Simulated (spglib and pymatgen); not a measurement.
InPt3: one structure

InPt₃ is modelled in the cubic space group Pm-3m (No. 221), the Cu3Au type structure, Pearson symbol cP4. Conventional cell: a = b = c = 4.019 Å, α = β = γ = 90.00°. In on 1a is coordinated by 12 Pt at 2.842 Å (cuboctahedral). Pt on 3c has 8 Pt at 2.842 Å and 4 In at 2.842 Å (cuboctahedral). (Neighbours: up to the widest gap in distance over summed covalent radii, below 1.35, at either atom.)

Problem. List the strongest reflections for Fe Kα radiation (λ = 1.93735 Å).

Solution. Simulated powder pattern, Fe Kα, λ = 1.93735 Å (kinematic, ideal powder, no thermal factors, no anomalous dispersion; the 30 strongest lines at most, above 1 %, up to 2θ = 90°):

```csv
2θ (°),I/Imax (%),hkl
27.90,3.8,(100)
39.86,3.3,(110)
49.35,100,(111)
57.64,48,(200)
65.23,1.8,(210)
72.38,1.4,(211)
85.97,35,(220)
```

Coordinates from mp-20516 of the Materials Project (computed, not measured). Worked out with spglib and pymatgen to 0.01 Å.
